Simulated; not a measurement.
HgSe (zinc blende)

```
HgSe
1.0
    0.00000     3.06666     3.06666
    3.06666     0.00000     3.06666
    3.06666     3.06666     0.00000
Se Hg
1 1
Cartesian
  1.53333   1.53333   1.53333
  0.00000   0.00000   0.00000
```

In this cell atom 2 (Hg, nearest neighbour Se at 2.656 Å; its periodic images, 4.3 Å or more away, move with it) is moved by s along Cartesian [111], unit vector (0.577, 0.577, 0.577); all other atoms and the cell stay fixed.

Calculation: PBEsol (plane waves to 420 eV, PAW, scalar-relativistic). k mesh 8×8×8 (Γ-centred), Fermi-Dirac smearing 0.05 eV. E stands for the smeared free energy. With partly filled bands, energies and forces of such displacements shift with the k mesh and the smearing. At this level the bands of HgSe touch or barely overlap. HgSe was relaxed with its symmetry unable to fall. Spin-orbit coupling is left out, though Hg is heavy. ΔE is measured from the undisplaced structure.

Successive frames, forces in eV/Å:

```csv
frame,ΔE (meV/cell),F on Se1,F on Hg2
s = -0.216 Å,54,"(-0.247, -0.247, -0.247)","(0.247, 0.247, 0.247)"
s = -0.162 Å,33,"(-0.206, -0.206, -0.206)","(0.206, 0.206, 0.206)"
s = -0.108 Å,16,"(-0.154, -0.154, -0.154)","(0.154, 0.154, 0.154)"
```

Problem. What are the energy and the forces in the next frame, s = -0.054 Å?

Solution. ΔE (meV/cell) = 4.

```json
[
 {"atom": "Se1", "Fx": "-0.087", "Fy": "-0.087", "Fz": "-0.087"},
 {"atom": "Hg2", "Fx": "0.087", "Fy": "0.087", "Fz": "0.087"}
]
```

(For displaced atoms, the force is minus the slope of the energy, and its curvature is a force constant, which sets phonon frequencies.)
